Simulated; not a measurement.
AgW (Cmcm), relaxed with PBEsol (plane waves, PAW): a = 2.687 Å, b = 10.906 Å, c = 4.465 Å, α = β = γ = 90.00°.

| Quantity | Value |
|---|---|
| ΔH_f (eV/atom) | 0.71 |
| B₀ by P(V) fit (GPa) | 196 |

Task: The same phase is relaxed and computed with r²SCAN in the same code. What are the cell and these values now?

Result: a = 2.7035 Å, b = 11.0399 Å, c = 4.4786 Å, α = β = γ = 90.00°.

- ΔH_f (eV/atom): 0.78
- B₀ by P(V) fit (GPa): 184

Typed or built starts, not in the databases checked: AgW, Cmcm (Ag on 4c, W on 4c). All cells were relaxed under the symmetry of their starts (and spin orders); stability against distortions was not tested throughout. Rows with no word on spin ran without spin polarisation. Spin–orbit coupling is left out wherever it is not named.

Potentials: the earlier of the program's two PAW sets. The files were generated under PBE; for other functionals the program regenerates the frozen cores, and for LDA and PBEsol the local potential too.

The program is a plane-wave DFT code.

Formation energies count from the lowest solids of the elements computed at the same level, not from gases.
